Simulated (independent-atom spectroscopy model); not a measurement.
Calculated for a thin film: kinematic factor at the mean atomic weight, Rutherford cross section in the laboratory frame with L'Ecuyer screening, area = atoms × cross section. Energy loss, isotope splitting and nuclear resonances are left out, resolution is ideal, and atoms about as light as the ion give no peak. Conditions: 2.3 MeV ⁴He ions, scattering angle 165°.

Task: Which composition gives this spectrum?

| energy (keV) | relative intensity |
| --- | --- |
| 1196 | 6.7 |
| 1852 | 42.7 |
| 2062 | 100.0 |

In this model the signal per atom, relative to the largest, is 0.0383 for the peak at 1196, 0.285 for the peak at 1852, 1.00 for the peak at 2062.

A. Nd₂MgGe₂
B. Nd₂Mg₃Ge₆
C. Nd₄Mg₇Ge₆
D. Nd₂Mg₃Ge₄

Result: C. Assignments: 1196 Mg, 1852 Ge, 2062 Nd. Intensity over signal per atom gives Mg 6.7/0.0383 ≈ 180, Ge 42.7/0.285 ≈ 150, Nd 100.0/1.00 ≈ 100, in the ratio 7 : 6 : 4.
